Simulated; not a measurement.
The start is a relaxed Zr cell displaced along its unstable phonon at q = (0, 0, ½) of its primitive reciprocal cell (78i cm⁻¹), largest move 0.15 Å. Cell shape, volume and atoms are optimised at zero target pressure with PBE (plane waves to 420 eV, PAW, scalar-relativistic). The first steps use a coarse 12×12×6 k-mesh.

Starting cell:
```
CELL_PARAMETERS angstrom
      3.01654     0.00000     0.00000
     -1.50827     2.61240     0.00000
      0.00000     0.00000     6.05689
ATOMIC_POSITIONS crystal
  Zr 0.02871 0.05742 0.00000
  Zr 0.97129 0.94258 0.50000
```

How much energy is released per atom?

0.34 eV/atom.

Does it find its way back to the structure it was made from?

It does not go back: it reaches P6₃/mmc (No. 194), hcp (Mg type), 0.37 eV/atom below the parent.

What band gap does the relaxed structure have at this level?

Zero (metallic).

Give the final cell and atomic positions.


```cif
data_Zr2
_chemical_formula_sum 'Zr2'
_space_group_name_H-M_alt 'P63/mmc'
_space_group_IT_number 194
_space_group_name_Hall '-P 6c 2c'
_cell_length_a 3.23163
_cell_length_b 3.23163
_cell_length_c 5.17385
_cell_angle_alpha 90.000
_cell_angle_beta 90.000
_cell_angle_gamma 120.000
loop_
_atom_site_label
_atom_site_type_symbol
_atom_site_symmetry_multiplicity
_atom_site_Wyckoff_symbol
_atom_site_fract_x
_atom_site_fract_y
_atom_site_fract_z
_atom_site_occupancy
Zr1 Zr 2 c 0.33333 0.66667 0.25000 1
```

Final values are on a 17×17×9 k-mesh of the relaxed cell. No spin polarisation in the result.

The run could not lose the symmetry of its start.

Of the parent cell (P6/mmm (No. 191)): it is a generated cell of Zr: the first start was made by placing the elements on the sites of a structure type, and the end was not matched to a known phase here, so it may be hypothetical. Known forms of Zr include space group No. 194.
